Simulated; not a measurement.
RbCl:
```cif
data_ClRb
_chemical_formula_sum 'Rb1 Cl1'
_space_group_name_H-M_alt 'P 1'
_space_group_IT_number 1
_cell_length_a 4.67738
_cell_length_b 4.67738
_cell_length_c 4.67738
_cell_angle_alpha 60.000
_cell_angle_beta 60.000
_cell_angle_gamma 60.000
loop_
_space_group_symop_operation_xyz
  'x, y, z'
loop_
_atom_site_label
_atom_site_type_symbol
_atom_site_fract_x
_atom_site_fract_y
_atom_site_fract_z
_atom_site_occupancy
Rb1 Rb 0.00000 0.00000 0.00000 1
Cl1 Cl 0.50000 0.50000 0.50000 1
```

Relaxed with r²SCAN. DFT-r²SCAN with PAW potentials gives a gap of 5.55 eV.

Question: What gap does HSE06 give on the same cell (PAW)?

Answer: 6.24 eV, 0.69 eV more. The hybrid was solved on a coarser mesh and at special points; its gap is the smallest among all of these.

| k | v1 r²SCAN | c1 r²SCAN | v1 HSE06 | c1 HSE06 |
|---|---|---|---|---|
| Γ | 0.00 | 5.55 | 0.00 | 6.24 |
| X | -0.10 | 6.67 | [?] | [?] |
| L | -0.32 | 8.16 | [?] | [?] |
| W | -0.24 | 8.13 | [?] | [?] |
| K | -0.21 | 7.41 | [?] | [?] |

Question: Top valence (v1) and lowest conduction level (c1) in eV from each method's valence maximum (which need not be a listed point): supply the withheld HSE06 values.

Answer: 
- X, v1 HSE06: -0.11
- X, c1 HSE06: 7.51
- L, v1 HSE06: -0.34
- L, c1 HSE06: 8.99
- K, v1 HSE06: -0.22
- K, c1 HSE06: 8.25
- W, v1 HSE06: -0.25
- W, c1 HSE06: 8.99

Cost on shared cores: the r²SCAN run (SCF on a 7×7×7 mesh, then bands and DOS) around 13 core-seconds (rough), the HSE06 run (SCF on 5×5×5, then a few points) very roughly 50 core-seconds; the tasks are unlike.

Space group Fm-3m (rock salt). Symmetry was held in the r²SCAN relaxation; phonons on a q-mesh show no instability. Scalar-relativistic: spin–orbit coupling is off unless named, which matters more the heavier the elements.

Potentials: the later of the program's two PAW sets.
